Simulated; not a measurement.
Clean, relaxed (100) surface of Cu, space group Fm-3m (No. 225) (top face towards +c; held atoms: 1, 2, 3, 4, 5, 6, 7, 8):

```yaml
crystal:
  lattice:
    - [5.03937, 0.00000, 0.00000]
    - [0.00000, 5.03937, 0.00000]
    - [0.00000, 0.00000, 21.34506]
  atoms:
    - { symbol: Cu, position: [0.25000, 0.25000, 0.37479] }
    - { symbol: Cu, position: [0.25000, 0.75000, 0.37479] }
    - { symbol: Cu, position: [0.75000, 0.25000, 0.37479] }
    - { symbol: Cu, position: [0.75000, 0.75000, 0.37479] }
    - { symbol: Cu, position: [0.50000, 0.50000, 0.45826] }
    - { symbol: Cu, position: [0.50000, 0.00000, 0.45826] }
    - { symbol: Cu, position: [0.00000, 0.50000, 0.45826] }
    - { symbol: Cu, position: [0.00000, 0.00000, 0.45826] }
    - { symbol: Cu, position: [0.75000, 0.75000, 0.54350] }
    - { symbol: Cu, position: [0.75000, 0.25000, 0.54350] }
    - { symbol: Cu, position: [0.25000, 0.75000, 0.54350] }
    - { symbol: Cu, position: [0.25000, 0.25000, 0.54350] }
    - { symbol: Cu, position: [0.00000, 0.00000, 0.62631] }
    - { symbol: Cu, position: [0.00000, 0.50000, 0.62631] }
    - { symbol: Cu, position: [0.50000, 0.00000, 0.62631] }
    - { symbol: Cu, position: [0.50000, 0.50000, 0.62631] }
```

These are results of an electronic-structure code, DFT PBE+D3(BJ), scalar-relativistic, plane waves, PAW, not measurements. Settings: cutoff 420 eV, Γ-centred mesh 4×4×1 on the computed 21-atom cell, Gaussian smearing of 0.10 eV; no spin polarisation. The cell repeats along c with a dipole correction in the vacuum.

CHF3 is put on the top face, one molecule per 25.4 Å², and relaxed from 2 starts; the cell is lengthened along c to keep the vacuum. E_ads is per molecule, from the clean relaxed slab and the free relaxed molecule; negative means bound; no zero-point or thermal terms, forces under 0.04 eV/Å, and the free molecule is spin-polarised where open-shell. Heights count from the highest slab atom. Δp counts per cell along +c.

| start | E_ads (eV) | molecule | lowest atom's height (Å) | shortest contact | Δφ top (eV) | Δp (e·Å) |
| --- | --- | --- | --- | --- | --- | --- |
| upright, lowest atom F over a hollow over Cu site | -0.27 | whole | 2.69 | H–Cu 2.74 Å | +0.71 | -0.103 |
| random tilt, lowest atom H over a bridge Cu-Cu site | -0.27 | whole | 2.75 | H–Cu 2.85 Å | +0.69 | -0.100 |

Each end is the local minimum that its start leads to.

Spin polarisation was left out, and a magnetic state may lie lower.

Wall-clock times, where recorded: PBE+D3(BJ) cell relaxation, 3.8 s; PBE+D3(BJ) single point (3 runs, 5 to 21 atoms), 1.8 to 24 s each; PBE+D3(BJ) relaxation (3 runs, 16 to 21 atoms), 17 s to 8.2 min each. They ran on 8 threads of various Arm Neoverse and Intel Xeon processors. Launch command: `dft run input.yaml --threads 8 --pin off --max-ram 20480MiB --backend cpu --events-out ev --progress --plain --runs-dir out`. Each time covers all that its run computed. The hosts were shared, and the program was a development build.
